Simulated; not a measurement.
Unnamed-code input:

Unnamed-code input:
```yaml
crystal:
  lattice:
    - [0.0, 2.4530349843, 2.4530349843]
    - [2.4530349843, 0.0, 2.4530349843]
    - [2.4530349843, 2.4530349843, 0.0]
  atoms:
    - { symbol: Y, position: [0.5, 0.5, 0.5] }
    - { symbol: N, position: [0.0, 0.0, 0.0] }
kpoints:
  mp_grid: { grid: [10, 10, 10] }
  band_path:
    path:
      - [[0.0, 0.0, 0.0], [0.5, 0.0, 0.5], [0.625, 0.25, 0.625]]  # Γ-X-U
      - [[0.375, 0.375, 0.75], [0.0, 0.0, 0.0], [0.5, 0.5, 0.5], [0.5, 0.25, 0.75], [0.5, 0.0, 0.5]]  # K-Γ-L-W-X
      - [VBM, CBM]
    npoints: 18
basis: { xc_grid: 2 }
hamiltonian:
  xc: pbe
  pseudopotentials: { kind: paw }
scf:
  n_extra_bands: 8
  convergence: { dr2_threshold: 0.0000000001 }
  occupations: { method: fixed }
checkpoint: { write: static.run }
output:
  forces: true
  stress: true
  eigenvalues: true
  cutoff_correction: 700 eV
  dos:
    e_range: [-15.0, 12.0]
    de: 0.05
    nscf_kmesh: { grid: [15, 15, 15] }
    projected: { site_lists: { cell: [N, Y] } }
```

Output (shortened):

```
Pseudopotentials: kind: paw
Pseudopotential: Y, paw, valence charge 11
Pseudopotential: N, paw, valence charge 5
Functional definition: PBE
Crystal: 2 atoms, lattice volume = 29.522 Å³
Basis set: ecut = 420 eV, 561 PW (Γ), exchange–correlation on 48×48×48 points (8 copies of the dense FFT grid, shifted against one another)
Bands: 16, of which v1, the nominal top of the filled ones, is band 8 counted from 1 (7 counted from 0)
Symmetry: 48 space group operations
Space group: Fm-3m (ITA 225), of the structure as read, at distance tolerance 3.1e-5 Å
k-points: 47 of 1000
Initial wavefunctions: pseudopotential atomic-orbital guess
Eigensolver: davidson
Functional: x = pbe(κ = 0.804, μ = 0.2195149727645171), c = pbe(β = 0.06672455060314922)
SCF iter   1: F=—  HF=-4236.081027 eV  |F-HF|=—  |Δ(HF+E_count)|=         —  Δρ=4.32e-4  dr2=2.42e-5  ethr=1.77e-3  ⟨swp⟩=4.0  Hψ=3225  notcnv=0  defer=251
all-band conjugate gradients solve this SCF's bands
preconditioner: auto → none
SCF iter   2: F=—  HF=-4236.080444 eV  |F-HF|=—  |Δ(HF+E_count)|=   5.84e-4  Δρ=1.82e-4  dr2=1.86e-6  ethr=1.51e-7  ⟨swp⟩=2.4  Hψ=1573  notcnv=0  defer=255
SCF iter   3: F=—  HF=-4236.080459 eV  |F-HF|=—  |Δ(HF+E_count)|=   1.59e-5  Δρ=8.74e-5  dr2=5.00e-7  ethr=1.16e-8  ⟨swp⟩=2.9  Hψ=1017  notcnv=0  defer=213
SCF iter   4: F=—  HF=-4236.080465 eV  |F-HF|=—  |Δ(HF+E_count)|=   5.22e-6  Δρ=6.26e-5  dr2=1.38e-6  ethr=3.12e-9  ⟨swp⟩=2.0  Hψ=1033  notcnv=0  defer=221
SCF iter   5: F=—  HF=-4236.080464 eV  |F-HF|=—  |Δ(HF+E_count)|=   2.64e-7  Δρ=5.61e-6  dr2=2.39e-9  ethr=3.12e-9  ⟨swp⟩=2.0  Hψ=826  notcnv=0  defer=222
SCF iter   6: F=-4236.080464 eV  HF=-4236.080464 eV  |F-HF|=9.09e-13  |Δ(HF+E_count)|=   2.79e-9  Δρ=5.64e-7  dr2=4.83e-11  ethr=1.00e-12  ⟨swp⟩=8.0  Hψ=4259  notcnv=0
SCF 1 converged in 6 iterations: F = -4236.080464 eV  dr2 = 4.83e-11
NSCF: frozen V_eff on 16 k-points
NSCF: frozen V_eff on 16 k-points
NSCF: frozen V_eff on 14 k-points
NSCF: frozen V_eff on 5 k-points
NSCF: frozen V_eff on 5 k-points
NSCF: frozen V_eff on 5 k-points
NSCF: frozen V_eff on 5 k-points
NSCF: frozen V_eff on 5 k-points
NSCF: frozen V_eff on 3 k-points
NSCF: frozen V_eff on 129 k-points
NSCF: frozen V_eff on 120 k-points
SCF converged after 6 iterations
Free energy (F): -4236.080464 eV
Harris-Foulkes:  -4236.080464 eV  (|F-HF|=9.09e-13)
Internal energy: -4236.080464 eV  (E = F + TS)
E sigma→0 (E₀):  -4236.080464 eV
Estimated correction to a cutoff of 700 eV: -0.004645 eV
Fermi energy:    11.824870 eV
--- Per-component energies (eV) ---
  E_band       = -52.538269
  E_kinetic    = 436.830381
  E_local      = -609.332513  (includes V_loc(G=0)·N_el)
  E_nonlocal   = 94.703005
  E_hartree    = 187.610242
  E_xc         = -235.540392
  E_vxc        = -278.260546  (∫ρ·V_xc dr)
  E_paw        = -2952.084975  (= ΣΔE_a)
  E_vpaw       = -71.699074  (= ΣTr[D̂ρ^β])
  E_aug_tail   = 0.000096  (compensation charges beyond the density's cutoff)
  E_ewald      = -1158.266309
  E_smearing   =  0.000000  (= −TS)
  E_closure    = 0.000000  (closes the sum)
  Σ components = -4236.080464   (vs F -4236.080464, Δ=0.00e0)
  [band-id]    e_kinetic+e_local+e_nonlocal+2·e_hartree+e_vxc+e_vpaw+e_augmentation_tail = -52.538167   (vs E_band -52.538269, Δ=1.02e-4)
--- Forces (eV/Å), atoms counted from 1 ---
  atom   1  Y      0.00000000     0.00000000     0.00000000
  atom   2  N      0.00000000     0.00000000     0.00000000
  max |Σ_I F_I| component: 0.0 eV/Å
--- Stress (GPa, compression-positive) ---
       -0.006680       0.000000       0.000000
        0.000000      -0.006680       0.000000
        0.000000       0.000000      -0.006680
  P = ⅓ Tr σ = -0.0067 GPa (-0.067 kbar)
  The stress holds the Pulay correction. Without it, at fixed plane waves, as pw.x and ABINIT print it: P = -0.2902 GPa
  The stress includes an estimate of the error left by incomplete SCF convergence (largest component -0.0003 GPa).
--- Band table (eV; the first three rows and the last of 47) ---
  k-point 0: bands = ["-29.0173", "-8.6794", "-8.6794", "-8.6794", "-1.0381", "11.8249", "11.8249", "11.8249", "14.9537", "14.9537", "14.9537", "15.8996", "16.9103", "16.9103", "22.6157", "34.9703"]
  k-point 1: bands = ["-29.0066", "-8.7980", "-8.6873", "-8.6873", "-0.8713", "11.2039", "11.4900", "11.4900", "15.0280", "15.1961", "15.1961", "16.4783", "17.4076", "17.4076", "23.2523", "32.8794"]
  k-point 2: bands = ["-28.9782", "-9.0904", "-8.7078", "-8.7078", "-0.4447", "10.0114", "10.8110", "10.8110", "15.2461", "15.8396", "15.8396", "17.6864", "18.5964", "18.5964", "24.7577", "30.5386"]
  k-point 46: bands = ["-28.8663", "-9.3287", "-9.1731", "-9.0671", "-0.1952", "9.8424", "10.2439", "10.3728", "14.8361", "16.7967", "19.0117", "19.6681", "20.4786", "23.8954", "24.2947", "25.9092"]
  band table: 16 of 16 bands, residual norms ≤ 1.0e-3 eV
```

Cost: about 8 core-seconds (a rough figure) on shared cores.

The PBE relaxation kept the symmetry of its start. No spin polarisation was allowed. Scalar-relativistic: spin–orbit coupling is off unless named, which matters more the heavier the elements.

Potentials: the later of the program's two PAW sets.

The unnamed code is a plane-wave DFT program.
